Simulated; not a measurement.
Input file:

```yaml
crystal:
  lattice:
    - [4.9121402073, 0.0, 0.0]
    - [0.0, 4.9121402073, 0.0]
    - [0.0, 0.0, 4.9121402073]
  atoms:
    - { symbol: Tl, position: [0.0, 0.5, 0.5] }
    - { symbol: Tl, position: [0.5, 0.0, 0.5] }
    - { symbol: Tl, position: [0.5, 0.5, 0.0] }
    - { symbol: Cu, position: [0.0, 0.0, 0.0] }
basis:
  ecutwfc: 420
kpoints:
  mp_grid: { grid: [10, 10, 10] }
hamiltonian:
  xc: pbe
scf:
  occupations: { method: gaussian, width: 0.1 }
output:
  forces: true
  stress: true
  eigenvalues: true
```

Launched with
```bash
dft run input.yaml --threads 1 --pin off --max-ram 1331MiB --backend cpu --events-out ev --progress --plain --runs-dir out
```

Computed with DFT PBE, scalar-relativistic, plane waves, PAW.

Abridged output:

```
Pseudopotentials: kind: paw
Pseudopotential: Tl, paw, valence charge 13, recommended cutoff 420 eV (normal)
Pseudopotential: Cu, paw, valence charge 19, recommended cutoff 420 eV (normal)
Functional definition: PBE
Crystal: 4 atoms, lattice volume = 118.526 Å³
Basis set: ecut = 420 eV, 2325 PW (Γ), exchange–correlation on 72×72×72 points (8 copies of the dense FFT grid, shifted against one another)
Bands: 35, of which v1, the nominal top of the filled ones, is band 29 counted from 1 (28 counted from 0)
Symmetry: 48 space group operations
Space group: Pm-3m (ITA 221), of the structure as read, at distance tolerance 4.9e-5 Å
k-points: 56 of 1000
Initial density: superposition of atomic densities (neutral atoms: chi_scale 0, normalization atom), corrected by the library's trained network
Initial wavefunctions: pseudopotential atomic-orbital guess
Functional: x = pbe(κ = 0.804, μ = 0.21951497), c = pbe(β = 0.06672455)
SCF iter   1: F=—  HF=-40956.296778 eV  |F-HF|=—  |Δ(HF+E_count)|=         —  Δρ=2.05e-3  dr2=6.86e-3  ethr=1.77e-3  ⟨swp⟩=6.5  Hψ=7561  notcnv=0
SCF iter   2: F=—  HF=-40956.297808 eV  |F-HF|=—  |Δ(HF+E_count)|=   1.03e-3  Δρ=5.91e-4  dr2=1.65e-3  ethr=1.18e-5  ⟨swp⟩=2.9  Hψ=3926  notcnv=0
SCF iter   3: F=—  HF=-40956.297502 eV  |F-HF|=—  |Δ(HF+E_count)|=   3.06e-4  Δρ=6.21e-4  dr2=8.92e-4  ethr=2.85e-6  ⟨swp⟩=2.0  Hψ=2271  notcnv=0
SCF iter   4: F=—  HF=-40956.297332 eV  |F-HF|=—  |Δ(HF+E_count)|=   1.70e-4  Δρ=1.46e-4  dr2=3.57e-5  ethr=1.54e-6  ⟨swp⟩=2.0  Hψ=2252  notcnv=0
SCF iter   5: F=—  HF=-40956.297351 eV  |F-HF|=—  |Δ(HF+E_count)|=   1.88e-5  Δρ=4.05e-5  dr2=5.03e-6  ethr=6.15e-8  ⟨swp⟩=2.3  Hψ=2393  notcnv=0
SCF iter   6: F=—  HF=-40956.297350 eV  |F-HF|=—  |Δ(HF+E_count)|=   4.67e-7  Δρ=1.31e-5  dr2=4.32e-7  ethr=8.68e-9  ⟨swp⟩=2.0  Hψ=2463  notcnv=0
SCF iter   7: F=—  HF=-40956.297351 eV  |F-HF|=—  |Δ(HF+E_count)|=   8.59e-8  Δρ=7.41e-6  dr2=1.06e-7  ethr=1.72e-10  ⟨swp⟩=7.2  Hψ=8627  notcnv=0
SCF iter   8: F=-40956.297351 eV  HF=-40956.297351 eV  |F-HF|=7.37e-9  |Δ(HF+E_count)|=   6.85e-9  Δρ=2.85e-6  dr2=1.45e-8  ethr=1.72e-10  ⟨swp⟩=4.1  Hψ=5957  notcnv=0
SCF 1 converged in 8 iterations: F = -40956.297351 eV  dr2 = 1.45e-8
SCF converged after 8 iterations
Free energy (F): -40956.297351 eV
Harris-Foulkes:  -40956.297351 eV  (|F-HF|=7.37e-9)
Internal energy: -40956.286432 eV  (E = F + TS)
E sigma→0 (E₀):  -40956.291891 eV
Entropy (-TS):   -0.010918 eV (-2.730 meV/atom)
Fermi energy:    8.563732 eV
--- Per-component energies (eV) ---
  E_band       = -541.621783
  E_kinetic    = 1296.655675
  E_local      = -8478.228198  (includes V_loc(G=0)·N_el)
  E_nonlocal   = 1352.683205
  E_hartree    = 3555.886987
  E_xc         = -776.607170
  E_vxc        = -534.863182  (∫ρ·V_xc dr)
  E_paw        = -32165.821015  (= ΣΔE_a)
  E_vpaw       = -1289.645080  (= ΣTr[D̂ρ^β])
  E_aug_tail   = 0.000371  (compensation charges beyond the density's cutoff)
  E_ewald      = -5740.856287
  E_smearing   = -0.010918  (= −TS)
--- Forces (eV/Å), atoms counted from 1 ---
  atom   1  Tl     0.00000000     0.00000000     0.00000000
  atom   2  Tl     0.00000000     0.00000000     0.00000000
  atom   3  Tl     0.00000000     0.00000000     0.00000000
  atom   4  Cu     0.00000000     0.00000000     0.00000000
--- Stress (GPa, compression-positive) ---
       -2.835583       0.000000       0.000000
        0.000000      -2.835583       0.000000
        0.000000       0.000000      -2.835583
  P = ⅓ Tr σ = -2.8356 GPa (-28.356 kbar)
--- Band table (eV; the first three rows and the last of 56) ---
  k-point 0: bands = ["-103.0512", "-60.4546", "-60.4546", "-60.4546", "-3.2235", "-3.2015", "-3.2015", "-3.2015", "-2.9883", "-2.9883", "-2.7530", "-2.7530", "-2.7530", "-2.6665", "-2.6665", "-2.5246", "-2.4785", "-2.4785", "-2.4785", "-0.4286", "4.8152", "4.8152", "6.7602", "6.7602", "6.7602", "6.9206", "6.9206", "7.5172", "7.5172", "7.5172", "8.9120", "12.9915", "12.9915", "12.9915", "13.6233"]
  k-point 1: bands = ["-103.0512", "-60.4546", "-60.4546", "-60.4546", "-3.2106", "-3.1988", "-3.1870", "-3.1870", "-2.9855", "-2.9772", "-2.7559", "-2.7540", "-2.7540", "-2.6763", "-2.6662", "-2.5332", "-2.4984", "-2.4984", "-2.4785", "-0.3663", "4.4656", "4.8384", "6.7312", "6.7312", "6.7600", "6.8311", "6.8975", "7.6287", "7.6287", "7.6959", "9.3061", "12.7044", "12.8218", "12.8218", "13.2662"]
  k-point 2: bands = ["-103.0511", "-60.4546", "-60.4546", "-60.4546", "-3.1913", "-3.1740", "-3.1442", "-3.1442", "-2.9780", "-2.9458", "-2.7636", "-2.7571", "-2.7571", "-2.7050", "-2.6656", "-2.5582", "-2.5546", "-2.5546", "-2.4784", "-0.1797", "3.7041", "4.9032", "6.6746", "6.6746", "6.7594", "6.7720", "6.8319", "7.8844", "7.9292", "7.9292", "10.3209", "12.1465", "12.2069", "12.2069", "12.6065"]
  k-point 55: bands = ["-103.0512", "-60.4546", "-60.4546", "-60.4546", "-3.1014", "-3.1014", "-3.1014", "-3.0339", "-2.9805", "-2.9805", "-2.9805", "-2.7432", "-2.7432", "-2.7432", "-2.6886", "-2.6886", "-2.5239", "-2.5239", "-2.5239", "3.1791", "3.1791", "3.1791", "5.8342", "6.7282", "6.7282", "6.7282", "6.7921", "6.7921", "6.9080", "6.9080", "6.9080", "7.8501", "16.5940", "16.5940", "17.0647"]
```

The calculation finished and met its thresholds.

Spin–orbit coupling is left out, which can shift energies with elements as heavy as these.

Cost: the PBE single point behind this (4 atoms in its input) took 23 s of wall time on one thread (processor not recorded). The program was a development build.
